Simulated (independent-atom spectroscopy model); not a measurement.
Photoelectron survey of BaS₂

Material: BaS₂, density 3.841 g/cm³ (from a cell in the Crystallography Open Database). Peak areas are calculated for a homogeneous solid (computed cross sections, dipole angular factors, TPP-2M paths, tabulated binding energies of the elements, no chemical shifts). The TPP-2M gap parameter is set to 0, which shortens the paths if the solid is an insulator. Listed are full shells bound by more than 14 eV, with kinetic energy above 150 eV and area above 1 % of the strongest (a doublet is listed only if both partners pass the cuts on binding and kinetic energy, and then whole if its stronger partner passes 1 %); Auger lines and the 2s levels of N, O and F are left out, and shallow levels are bands in real solids.

Conditions: photon energy 1486.7 eV, 54.7° between source and analyser.

| binding energy (eV) | assignment | relative intensity |
| --- | --- | --- |
| 14.8 | Ba 5p3/2 | 2.8 |
| 17.0 | Ba 5p1/2 | 1.4 |
| 30.3 | Ba 5s | 1.4 |
| 89.9 | Ba 4d5/2 | 22.9 |
| 92.6 | Ba 4d3/2 | 15.9 |
| 162.5 | S 2p3/2 | 14.0 |
| 163.6 | S 2p1/2 | 7.2 |
| 178.6 | Ba 4p3/2 | 17.2 |
| 192.0 | Ba 4p1/2 | 8.4 |
| 230.9 | S 2s | 17.7 |
| 253.5 | Ba 4s | 6.8 |
| 780.5 | Ba 3d5/2 | 100.0 |
| 795.7 | Ba 3d3/2 | 68.0 |
| 1063.0 | Ba 3p3/2 | 32.6 |
| 1137.0 | Ba 3p1/2 | 13.1 |
| 1293.0 | Ba 3s | 6.4 |
